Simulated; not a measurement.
According to PBE in a plane-wave PAW code, ZrS in the tetragonal phase (P4/nmm; Zr on 2c, S on 2c) relaxes to a = 3.605 Å, c = 5.541 Å. Its formation energy from the elements is -1.48 eV/atom, with no fitted shifts.

Electronic character: metallic (no gap).

The workflow started from a Materials Project entry (that database holds measured and hypothetical structures alike); the Crystallography Open Database files this formula in space group No. 129, but the cells were not matched. Its standing as an ambient phase is unchecked. Symmetry was held in the PBE relaxation; whether a distortion lowers the energy is not shown. No spin polarisation was allowed. The references are the lowest solids computed at this level, not always the standard phases. Spin–orbit coupling is left out wherever it is not named.

Potentials: the later of the program's two PAW sets.
